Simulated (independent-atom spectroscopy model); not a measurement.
## Angle-resolved photoemission from 7.2 nm WO₃ on Al₂O₃

Model calculation of the angle-resolved photoelectron peak ratio of a uniform film on a substrate, with effective attenuation lengths from TPP-2M inelastic mean free paths (nominal band gaps) corrected for elastic scattering by the single-scattering albedo, Dirac-Hartree-Slater cross sections, magic-angle geometry in the dipole approximation. Angles are from the surface normal. Film WO₃ (6.87 g/cm³) on Al₂O₃ (3.95 g/cm³), photon energy 9251.7 eV, peaks W 3p3/2 (film) and Al 1s (substrate).

Attenuation lengths: 7.87 nm for the film peak in the film, 8.59 nm for the substrate peak in the film and 12.7 nm in the substrate.

The ratio is R = R∞·[1 − exp(−d/(L_f cos θ))]/exp(−d/(L_s cos θ)), with L_f and L_s the first two lengths and R∞ = 1.542 the ratio of the bulk signals, which holds the third.

```
emission angle (°)  film/substrate ratio
                 0                  2.14
                10                  2.19
                20                  2.34
                30                  2.65
                40                  3.21
                45                  3.66
                50                  4.32
                55                  5.30
```
